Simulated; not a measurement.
Input:

TiP:
```
CELL_PARAMETERS angstrom
      3.03854     0.00000     0.00000
      0.00000     3.03854     0.00000
      0.00000     0.00000     3.03854
ATOMIC_POSITIONS crystal
  Ti 0.00000 0.00000 0.00000
  P  0.50000 0.50000 0.50000
```

This is the PBEsol-relaxed structure.

Problem. All from the unnamed program at the PBEsol level (PAW), unless another level is named. Predict the electronic character.

Solution. metallic (no gap).

Problem. And the formation energy from the elements (no fitted shifts)?

Solution. -0.83 eV/atom.

Problem. Next, the density of states at the Fermi level?

Solution. 1.2 states/eV per atom (mean over ±0.08 eV).

Space group Pm-3m (CsCl type). A made-up cell: these elements were put on the sites of a structure type; neither database checked (COD, Materials Project) lists it. COD files the formula under space group No. 194. Whether it is the stable phase at ambient conditions was not checked. The PBEsol relaxation kept the symmetry of its start. At this level the phase is mechanically unstable. No spin polarisation was allowed. The references are the lowest solids computed at this level, not always the standard phases.

Potentials: the earlier of the program's two PAW sets. The files were generated under PBE; for other functionals the program regenerates the frozen cores, and for LDA and PBEsol the local potential too.
